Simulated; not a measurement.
In plane-wave PAW PBE, NbO in the cubic phase (Pm-3m; Nb on 3c, O on 3d) relaxes to a = 4.234 Å. Nb has 4 nearest neighbours from 2.12 Å (square planar); O has 4 nearest neighbours from 2.12 Å (square planar). Its formation energy from the elements is -2.00 eV/atom, with no fitted shifts.

Electronic character: metallic (no gap).

The first step of the workflow began from a Materials Project structure, measured or hypothetical; the Crystallography Open Database files this formula in space group No. 221, but the cells were not matched. Its standing as an ambient phase is unchecked. The cell was relaxed with PBE under the symmetry of its start; whether a distortion lowers the energy is not shown. The run is not spin-polarised. With an odd number of electrons in the cell and no spin polarisation, the count alone makes it a metal. The references are the lowest solids computed at this level, not always the standard phases (solids in place of the gases). Scalar-relativistic: spin–orbit coupling is off unless named, which matters more the heavier the elements.

Potentials: the earlier of the program's two PAW sets.
